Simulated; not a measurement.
Input:

Input:
```yaml
crystal:
  lattice:
    - [1.8517308499, -7.4077363429, 0.0]
    - [1.8517308499, 7.4077363429, 0.0]
    - [0.0, 0.0, 3.6779240067]
  atoms:
    - { symbol: Si, position: [0.9470725944, 0.0529274056, 0.25] }
    - { symbol: Si, position: [0.0529274056, 0.9470725944, 0.75] }
    - { symbol: Si, position: [0.2497913575, 0.7502086425, 0.25] }
    - { symbol: Si, position: [0.7502086425, 0.2497913575, 0.75] }
    - { symbol: Zr, position: [0.6056299198, 0.3943700802, 0.25] }
    - { symbol: Zr, position: [0.3943700802, 0.6056299198, 0.75] }
kpoints:
  mp_grid: { grid: [11, 11, 11] }
basis: { xc_grid: 2 }
hamiltonian:
  xc: pbe
  pseudopotentials: { kind: paw }
scf:
  occupations: { method: gaussian, width: 0.05 }
relax:
  f_tol: 0.01
  max_steps: 60
  cell: { stress_tol: 0.015 }
output: { eigenvalues: true }
```

Output (shortened):

```
basis.fft_grid_basis auto: the FFT boxes are laid along the combinations [[1, 1, 0], [0, 1, 0], [0, 0, 1]] of the cell's own vectors, 3.703, 7.636 and 3.678 Å …
Pseudopotential: Si, paw, valence charge 4
Pseudopotential: Zr, paw, valence charge 12
Functional definition: PBE
Crystal: 6 atoms, lattice volume = 100.901 Å³
Basis set: ecut = 420 eV, 1979 PW (Γ), FFT grids on a1+a2, a2, a3, exchange–correlation on 50×108×50 points (8 copies of the dense FFT grid, shifted against one another)
Bands: 26, of which v1, the nominal top of the filled ones, is band 20 counted from 1 (19 counted from 0)
Symmetry: 8 space group operations
Space group: Cmcm (ITA 63), of the structure as read, at distance tolerance 4.7e-5 Å
k-points: 216 of 1331
SCF 1 converged in 6 iterations: F = -10914.902439 eV  dr2 = 1.02e-8
relax step   1: F+E_penalty+E_count = -10914.90243885 eV  Δ(F+E_penalty+E_count) = +0.000e0 eV  max|allowed force component| = 4.252e-2 eV/Å  Δτ_max = 0.0000 Å  P = -0.051 GPa  Ω = 100.901 Å³  (6 SCF iters, dr2 threshold 1.00e-7 eV, accepted)
Crystal: 6 atoms, lattice volume = 100.700 Å³
SCF 2 converged in 5 iterations: F = -10914.901883 eV  dr2 = 6.62e-8
relax step   2: F+E_penalty+E_count = -10914.90188297 eV  Δ(F+E_penalty+E_count) = +5.559e-4 eV  max|allowed force component| = 1.037e-1 eV/Å  Δτ_max = 0.0108 Å  P = +0.094 GPa  Ω = 100.700 Å³  energy of the carried Pulay correction = +3.564e-5 eV  (5 SCF …
Crystal: 6 atoms, lattice volume = 100.820 Å³
SCF 3 converged in 8 iterations: F = -10914.902687 eV  dr2 = 2.07e-12
relax step   3: F+E_penalty+E_count = -10914.90268666 eV  Δ(F+E_penalty+E_count) = -2.478e-4 eV  max|allowed force component| = 1.109e-2 eV/Å  Δτ_max = 0.0034 Å  P = +0.009 GPa  Ω = 100.820 Å³  energy of the carried Pulay correction = +1.446e-5 eV  (8 SCF iters, accepted)
Crystal: 6 atoms, lattice volume = 100.857 Å³
SCF 4 converged in 4 iterations: F = -10914.902672 eV  dr2 = 2.81e-9
relax step   4: F+E_penalty+E_count = -10914.90267236 eV  Δ(F+E_penalty+E_count) = +1.429e-5 eV  max|allowed force component| = 9.476e-3 eV/Å  Δτ_max = 0.0017 Å  P = -0.056 GPa  Ω = 100.857 Å³  energy of the carried Pulay correction = +7.788e-6 eV  (4 SCF …
Crystal: 6 atoms, lattice volume = 100.823 Å³
SCF 5 converged in 6 iterations: F = -10914.902698 eV  dr2 = 9.69e-13
relax step   5: F+E_penalty+E_count = -10914.90269768 eV  Δ(F+E_penalty+E_count) = -1.103e-5 eV  max|allowed force component| = 2.065e-3 eV/Å  Δτ_max = 0.0008 Å  P = -0.002 GPa  Ω = 100.823 Å³  energy of the carried Pulay correction = +1.382e-5 eV  (6 SCF iters, accepted)
Crystal: 6 atoms, lattice volume = 100.823 Å³
SCF 6 converged in 4 iterations: F = -10914.902685 eV  dr2 = 2.72e-12
relax step   6: F+E_penalty+E_count = -10914.90268473 eV  Δ(F+E_penalty+E_count) = +1.296e-5 eV  max|allowed force component| = 2.062e-3 eV/Å  Δτ_max = 0.0000 Å  P = -0.002 GPa  Ω = 100.823 Å³  stress off target by 7.03e-3 GPa  SCF on the basis re-selected at …
SCF converged after 4 iterations
Stability not checked: this state was not tested for a lower state beside it, because too few of the mixer's solves of this state at the end of the SCF gave a …
Free energy (F): -10914.902685 eV
Harris-Foulkes:  -10914.902685 eV  (|F-HF|=1.82e-12)
Internal energy: -10914.901188 eV  (E = F + TS)
E sigma→0 (E₀):  -10914.901937 eV
Entropy (-TS):   -0.001496 eV (-0.249 meV/atom)
Fermi energy:    12.595047 eV
--- Per-component energies (eV) ---
  E_band       = -126.970765
  E_kinetic    = 835.534755
  E_local      = -1530.502425  (includes V_loc(G=0)·N_el)
  E_nonlocal   = 261.321314
  E_hartree    = 526.604839
  E_xc         = -549.678386
  E_vxc        = -576.565706  (∫ρ·V_xc dr)
  E_paw        = -7958.551524  (= ΣΔE_a)
  E_vpaw       = -169.968432  (= ΣTr[D̂ρ^β])
  E_aug_tail   = 0.000074  (compensation charges beyond the density's cutoff)
  E_ewald      = -2499.629835
  E_smearing   = -0.001496  (= −TS)
  E_closure    = 0.000000  (closes the sum)
  Σ components = -10914.902685   (vs F -10914.902685, Δ=0.00e0)
--- Forces (eV/Å), atoms counted from 1 ---
  atom   1  Si     0.00000000     0.00206217     0.00000000
  atom   2  Si     0.00000000    -0.00206217     0.00000000
  atom   3  Si     0.00000000    -0.00036410     0.00000000
  atom   4  Si     0.00000000     0.00036410     0.00000000
  atom   5  Zr     0.00000000    -0.00035939     0.00000000
  atom   6  Zr     0.00000000     0.00035939     0.00000000
  max |Σ_I F_I| component: 1.73e-18 eV/Å
--- Stress (GPa, compression-positive) ---
       -0.003121       0.000000       0.000000
        0.000000      -0.007026       0.000000
        0.000000       0.000000       0.002755
  P = ⅓ Tr σ = -0.0025 GPa (-0.025 kbar)
--- Band table (eV; the first three rows and the last of 216) ---
  k-point 0: bands = ["-36.1876", "-36.1757", "-14.4186", "-14.2775", "-14.2588", "-14.2562", "-14.2249", "-14.1882", "0.4750", "2.1517", "4.7612", "8.9959", "9.5839", "9.6699", "9.8214", "10.1507", "10.2130", "10.2396", "10.3037", "12.5188", "13.7202", …
  k-point 1: bands = ["-36.1866", "-36.1752", "-14.4145", "-14.2757", "-14.2660", "-14.2552", "-14.2328", "-14.2026", "0.5738", "2.2223", "4.8618", "8.3846", "8.8643", "9.7375", "9.8784", "10.2149", "10.2593", "10.3612", "10.7717", "12.9016", "13.2076", …
  k-point 2: bands = ["-36.1838", "-36.1739", "-14.4037", "-14.2945", "-14.2706", "-14.2527", "-14.2451", "-14.2401", "0.8662", "2.4338", "5.1361", "7.2971", "7.7716", "9.8761", "10.0344", "10.2104", "10.2772", "10.5263", "11.4065", "12.4905", "12.9872", …
  k-point 215: bands = ["-36.1731", "-36.1715", "-14.4118", "-14.4104", "-14.2928", "-14.2806", "-14.2511", "-14.2477", "3.1290", "3.3077", "4.0468", "4.1919", "8.4476", "9.0761", "9.5230", "9.9382", "10.3386", "10.5232", "11.3868", "12.0687", "12.3212", …
--- Relaxed structure (5 steps of the walk, 3 accepted, 1 SCFs on fresh bases) ---
  F+E_penalty+E_count = -10914.90268473 eV   max|allowed force component| = 2.062e-3 eV/Å   (the final SCF, on the basis selected at the relaxed cell)
  cell:  # Å, volume = 100.8233 Å³
    - [1.8529704225757149, -7.399598061502947, 5.923759291387737e-19]
    - [1.8529704225757149, 7.399598061502947, -5.923759291387737e-19]
    - [0.0, -2.941132823738953e-19, 3.6766663707653113]
  atoms:
    - { symbol: Si, position: [0.94687751339314, 0.053122486606860086, 0.25] }
    - { symbol: Si, position: [0.053122486606860086, 0.94687751339314, 0.75] }
    - { symbol: Si, position: [0.2497541446636708, 0.7502458553363291, 0.25] }
    - { symbol: Si, position: [0.7502458553363291, 0.2497541446636708, 0.75] }
    - { symbol: Zr, position: [0.6054001106968259, 0.3945998893031741, 0.25] }
    - { symbol: Zr, position: [0.3945998893031741, 0.6054001106968259, 0.75] }
```

Cost: about 4 core-minutes (a rough figure) on shared cores.

Symmetry was held in the PBE relaxation. No spin polarisation was allowed. Scalar-relativistic: spin–orbit coupling is off unless named, which matters more the heavier the elements.

Potentials: the later of the program's two PAW sets.

The program is a plane-wave DFT code.
